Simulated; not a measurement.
Input:

Input:
```yaml
crystal:
  lattice:
    - [3.940181881, 0.0, 0.0]
    - [0.0, 3.940181881, 0.0]
    - [0.0, 0.0, 3.940181881]
  atoms:
    - { symbol: Ag, position: [0.0, 0.0, 0.0] }
    - { symbol: Pt, position: [0.0, 0.5, 0.5] }
    - { symbol: Pt, position: [0.5, 0.0, 0.5] }
    - { symbol: Pt, position: [0.5, 0.5, 0.0] }
kpoints:
  mp_grid: { grid: [10, 10, 10] }
  band_path:
    path:
      - [[0.0, 0.0, 0.0], [0.0, 0.5, 0.0], [0.5, 0.5, 0.0], [0.0, 0.0, 0.0], [0.5, 0.5, 0.5], [0.0, 0.5, 0.0]]  # Γ-X-M-Γ-R-X
      - [[0.5, 0.5, 0.5], [0.5, 0.5, 0.0]]  # R-M
    npoints: 18
basis: { xc_grid: 2 }
hamiltonian:
  xc: pbesol
  pseudopotentials: { kind: paw }
scf:
  n_extra_bands: 8
  convergence: { dr2_threshold: 0.0000000001 }
  occupations: { method: gaussian, width: 0.1 }
checkpoint: { write: metal.run }
output:
  forces: true
  stress: true
  eigenvalues: true
  cutoff_correction: 700 eV
  dos:
    e_range: [-15.0, 12.0]
    de: 0.05
    nscf_kmesh: { grid: [16, 16, 16] }
    projected: { site_lists: { cell: [Ag, Pt] } }
```

Output (shortened):

```
Pseudopotential: Ag, paw, valence charge 19
Pseudopotential: Pt, paw, valence charge 18
Functional definition: PBEsol
Crystal: 4 atoms, lattice volume = 61.171 Å³
Basis set: ecut = 420 eV, 1213 PW (Γ), exchange–correlation on 54×54×54 points (8 copies of the dense FFT grid, shifted against one another)
Bands: 45, of which v1, the nominal top of the filled ones, is band 37 counted from 1 (36 counted from 0)
Symmetry: 48 space group operations
Space group: Pm-3m (ITA 221), of the structure as read, at distance tolerance 3.9e-5 Å
k-points: 56 of 1000
SCF iter   1: F=—  HF=-44673.595402 eV  |F-HF|=—  |Δ(HF+E_count)|=         —  Δρ=8.45e-3  dr2=3.61e-2  ethr=1.77e-3  ⟨swp⟩=5.5  Hψ=8337  notcnv=0  defer=48
preconditioner: auto → Kerker (q_TF=auto, 2.810 Å⁻¹)
SCF iter   2: F=—  HF=-44673.590645 eV  |F-HF|=—  |Δ(HF+E_count)|=   4.76e-3  Δρ=3.85e-3  dr2=7.46e-3  ethr=4.95e-5  ⟨swp⟩=2.4  Hψ=4114  notcnv=0  defer=55
SCF iter   3: F=—  HF=-44673.588711 eV  |F-HF|=—  |Δ(HF+E_count)|=   1.93e-3  Δρ=7.31e-4  dr2=2.57e-4  ethr=1.02e-5  ⟨swp⟩=2.1  Hψ=3278  notcnv=0  defer=55
SCF iter   4: F=—  HF=-44673.588672 eV  |F-HF|=—  |Δ(HF+E_count)|=   3.88e-5  Δρ=1.66e-4  dr2=1.54e-5  ethr=3.52e-7  ⟨swp⟩=2.5  Hψ=3768  notcnv=0  defer=55
SCF iter   5: F=—  HF=-44673.588696 eV  |F-HF|=—  |Δ(HF+E_count)|=   2.37e-5  Δρ=3.96e-5  dr2=1.09e-6  ethr=2.10e-8  ⟨swp⟩=2.0  Hψ=3892  notcnv=0  defer=55
SCF iter   6: F=—  HF=-44673.588695 eV  |F-HF|=—  |Δ(HF+E_count)|=   1.25e-6  Δρ=8.54e-6  dr2=5.60e-8  ethr=1.50e-9  ⟨swp⟩=1.8  Hψ=2563  notcnv=0  defer=55
SCF iter   7: F=—  HF=-44673.588695 eV  |F-HF|=—  |Δ(HF+E_count)|=   8.58e-9  Δρ=1.92e-6  dr2=2.90e-9  ethr=7.68e-11  ⟨swp⟩=2.3  Hψ=3383  notcnv=0  defer=55
SCF iter   8: F=—  HF=-44673.588695 eV  |F-HF|=—  |Δ(HF+E_count)|=  5.17e-10  Δρ=4.89e-7  dr2=1.70e-10  ethr=3.97e-12  ⟨swp⟩=2.0  Hψ=3462  notcnv=0  defer=55
SCF iter   9: F=-44673.588695 eV  HF=-44673.588695 eV  |F-HF|=2.18e-11  |Δ(HF+E_count)|=  2.91e-11  Δρ=1.24e-7  dr2=8.69e-12  ethr=1.00e-12  ⟨swp⟩=8.5  Hψ=9865  notcnv=0
SCF 1 converged in 9 iterations: F = -44673.588695 eV  dr2 = 8.69e-12
NSCF: frozen V_eff on 110 k-points
NSCF: frozen V_eff on 165 k-points
SCF converged after 9 iterations
Free energy (F): -44673.588695 eV
Harris-Foulkes:  -44673.588695 eV  (|F-HF|=2.18e-11)
Internal energy: -44673.567534 eV  (E = F + TS)
E sigma→0 (E₀):  -44673.578114 eV
Entropy (-TS):   -0.021161 eV (-5.290 meV/atom)
Estimated correction to a cutoff of 700 eV: -0.006766 eV
Fermi energy:    21.774986 eV
--- Per-component energies (eV) ---
  E_band       = -603.229334
  E_kinetic    = 2442.057363
  E_local      = -6480.179952  (includes V_loc(G=0)·N_el)
  E_nonlocal   = 691.959242
  E_hartree    = 2584.359031
  E_xc         = -965.314464
  E_vxc        = -1142.432865  (∫ρ·V_xc dr)
  E_paw        = -31783.172350  (= ΣΔE_a)
  E_vpaw       = -1283.351941  (= ΣTr[D̂ρ^β])
  E_aug_tail   = 0.000861  (compensation charges beyond the density's cutoff)
  E_ewald      = -11164.460948
  E_core_change = 1.183683  (= ΣΔE_core)
  E_smearing   = -0.021161  (= −TS)
  E_closure    =  0.000000  (closes the sum)
  Σ components = -44673.588695   (vs F -44673.588695, Δ=0.00e0)
  [band-id]    e_kinetic+e_local+e_nonlocal+2·e_hartree+e_vxc+e_vpaw+e_augmentation_tail = -603.229230   (vs E_band -603.229334, Δ=1.04e-4)
--- Forces (eV/Å), atoms counted from 1 ---
  atom   1  Ag     0.00000000     0.00000000     0.00000000
  atom   2  Pt     0.00000000     0.00000000     0.00000000
  atom   3  Pt     0.00000000     0.00000000     0.00000000
  atom   4  Pt     0.00000000     0.00000000     0.00000000
  max |Σ_I F_I| component: 0.0 eV/Å
--- Stress (GPa, compression-positive) ---
       -0.000507       0.000000       0.000000
        0.000000      -0.000507       0.000000
        0.000000       0.000000      -0.000507
  P = ⅓ Tr σ = -0.0005 GPa (-0.005 kbar)
--- Band table (eV; the first three rows and the last of 56) ---
  k-point 0: bands = ["-76.4439", "-76.4127", "-76.4127", "-69.8818", "-33.3937", "-33.3937", "-33.3937", "-30.7872", "-30.7872", "-30.7872", "-30.5597", "-30.5597", "-30.5597", "-30.4780", "-30.4780", "-30.4780", "12.2168", "14.9846", "14.9846", "15.1595", …
  k-point 1: bands = ["-76.4432", "-76.4134", "-76.4127", "-69.8818", "-33.3935", "-33.3935", "-33.3934", "-30.7834", "-30.7834", "-30.7806", "-30.5608", "-30.5608", "-30.5600", "-30.4859", "-30.4810", "-30.4810", "12.3454", "15.0430", "15.0702", "15.2423", …
  k-point 2: bands = ["-76.4412", "-76.4153", "-76.4127", "-69.8818", "-33.3929", "-33.3929", "-33.3928", "-30.7730", "-30.7730", "-30.7614", "-30.5643", "-30.5643", "-30.5607", "-30.5085", "-30.4889", "-30.4889", "12.7224", "15.1883", "15.3106", "15.4871", …
  k-point 55: bands = ["-76.4230", "-76.4230", "-76.4230", "-69.8818", "-33.3968", "-33.3968", "-33.3968", "-30.9258", "-30.7058", "-30.7058", "-30.7058", "-30.5402", "-30.5402", "-30.4547", "-30.4547", "-30.4547", "14.7373", "14.7373", "14.7373", "15.3068", …
```

Cost: about 40 core-seconds (a rough figure) on shared cores.

The workflow started from an entry of the Crystallography Open Database (COD). Its standing as an ambient phase is unchecked. Symmetry was held in the PBEsol relaxation; of distortions, only those at the zone centre were tested. No spin polarisation was allowed. Spin–orbit coupling is left out wherever it is not named.

Potentials: the later of the program's two PAW sets.

The program is a plane-wave DFT code.
